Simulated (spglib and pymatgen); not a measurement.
Film: CaSi2, R-3m, hexagonal axes (No. 166), a = b = 3.8383 Å, c = 15.8355 Å, α = β = 90.00°, γ = 120.00°.

Substrate: CaF2, Fm-3m (No. 225), a = b = c = 5.5160 Å, α = β = γ = 90.00°; face (110).

Question: Find a small coincidence cell for low-index faces of CaSi2 on CaF2 (110), and its misfit.

Answer: This is not unique; one that fits is lattice matching after Zur and McGill, cells up to 250 Å², about 3 % in length and 1 % in angle, strain as put on the film; geometry alone, chemistry at the interface ignored.

```
film face  film meshes  substrate meshes  area (Å²)  side 1 (Å)  side 2 (Å)  angle (°)  strain 1 (%)  strain 2 (%)
---------  -----------  ----------------  ---------  ----------  ----------  ---------  ------------  ------------
(001)               10                 6      129.1        3.90       33.10       90.0          +1.6          -0.4
(100)             none                 –          –           –           –          –             –             –
(110)                7                11      236.7        6.76       35.10       86.3          -2.0          -1.7
(012)             none                 –          –           –           –          –             –             –
```

CaF2: The structure is the DFT-relaxed one (GGA, GGA+U or r2SCAN) of Materials Project entry mp-2741.

The structure is the DFT-relaxed one (GGA, GGA+U or r2SCAN) of Materials Project entry mp-2700. (spglib and pymatgen; tolerance 0.01 Å.)
